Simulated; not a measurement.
Relaxed SiO$_{2}$ (space group Fd-3m):

```
SiO2
1.0
    0.00000     3.71490     3.71490
    3.71490     0.00000     3.71490
    3.71490     3.71490     0.00000
Si O
2 4
Direct
  0.75000   0.75000   0.75000
  0.50000   0.50000   0.50000
  0.62500   0.62500   0.12500
  0.62500   0.12500   0.62500
  0.62500   0.62500   0.62500
  0.12500   0.62500   0.62500
```

In this cell atom 3 (O, nearest neighbour Si at 1.609 Å; its periodic images, 5.3 Å or more away, move with it) is moved by s along Cartesian z, unit vector (0.000, 0.000, 1.000); all other atoms and the cell stay fixed.

Computed with PBEsol (plane waves to 420 eV, PAW, scalar-relativistic). k mesh 6×6×6 (Γ-centred), Fermi-Dirac smearing 0.05 eV. The energy includes the smearing's −TS. F⊥ is the part of the force across the line. SiO2 was relaxed with its symmetry unable to fall. This is a high-temperature form of SiO2. The zero of ΔE is the undisplaced structure.

### Question
Predict the ΔE (meV/cell) and |F⊥| (eV/Å) at s (Å) = -0.256, -0.192, -0.128, 0.128, 0.256.

### Answer
```json
[
 {"s (Å)": "-0.256", "ΔE (meV/cell)": "763", "|F⊥| (eV/Å)": "7.595"},
 {"s (Å)": "-0.192", "ΔE (meV/cell)": "432", "|F⊥| (eV/Å)": "5.547"},
 {"s (Å)": "-0.128", "ΔE (meV/cell)": "193", "|F⊥| (eV/Å)": "3.622"},
 {"s (Å)": "0.128", "ΔE (meV/cell)": "193", "|F⊥| (eV/Å)": "3.622"},
 {"s (Å)": "0.256", "ΔE (meV/cell)": "763", "|F⊥| (eV/Å)": "7.595"}
]
```

(A displaced cell: forces are minus the slopes of the energy, force constants its curvatures, and phonons follow from these.)
